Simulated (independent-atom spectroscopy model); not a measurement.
Electron backscattering and penetration of Sr₂Rh

Material: Sr₂Rh, density 4.745 g/cm³ (from a DFT-relaxed cell). Monte Carlo simulation with 6000 electron tracks, free-atom Dirac elastic cross sections and the Joy-Luo stopping power; no straggling, secondaries or channelling.

Input settings:

```yaml
task: "sem"
elements: ["Sr", "Rh"]
counts: [2, 1]
density: 4.745   # g/cm^3
beam_energy: [3, 15, 25]   # keV
tilt: 70   # deg
```

Beam tilt 70° from the normal.

| beam (keV) | backscatter coefficient | mean exit energy / beam energy | depth holding 99 % of tracks (nm) | median deposition depth (nm) | radius holding 90 % of exits (nm) |
| --- | --- | --- | --- | --- | --- |
| 3 | 0.60 | 0.78 | 89 | 19 | 55 |
| 15 | 0.63 | 0.83 | 1100 | 280 | 610 |
| 25 | 0.63 | 0.84 | 2500 | 650 | 1400 |

Run: 0.77 s of CPU time on 1 thread of Intel(R) Xeon(R) Processor @ 2.60GHz (shared host), peak memory 0.87 GiB.
